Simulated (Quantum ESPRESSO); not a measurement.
Field gradients of HfPbO3 from the PAW reconstruction of the field gradient on a scalar-relativistic PBE ground state (a modified build of Quantum ESPRESSO, JTH datasets), 22.5 Ha, k-mesh 6×6×6 through Γ:

```yaml
crystal:
  lattice:
    - [4.15548, 0.00000, 0.00000]
    - [0.00000, 4.15548, 0.00000]
    - [0.00000, 0.00000, 4.15548]
  atoms:
    - { symbol: Hf, position: [0.50000, 0.50000, 0.50000] }
    - { symbol: Pb, position: [0.00000, 0.00000, 0.00000] }
    - { symbol: O, position: [0.00000, 0.50000, 0.50000] }
    - { symbol: O, position: [0.50000, 0.00000, 0.50000] }
    - { symbol: O, position: [0.50000, 0.50000, 0.00000] }
```
The cell comes from the Materials Project (a computed structure). It is HfPbO3 in Pm-3m; whether this form has been observed was not checked. Stability against distortions was not tested. The run has no spin polarisation.

Vzz is the sum of three terms, each taken along its main axis: the smooth valence density, the ions (nucleus and frozen core) with the augmentation charges of all other spheres, and the all-electron minus smooth density in the atom's own sphere. The split hangs on the datasets.  Cores are frozen. Against all-electron runs on small test molecules, this scheme's |Vzz| missed by −2 to +6 % on O.

| site | smooth valence density | ions and other spheres | own sphere | Vzz (a.u.) |
|---|---|---|---|---|
| O (atoms 3, 4, 5) | -0.471 | 0.428 | … | … |

### Question
What belongs in the gaps?

### Answer

- O (atoms 3, 4, 5), own sphere: -0.197
- O (atoms 3, 4, 5), Vzz (a.u.): -0.240
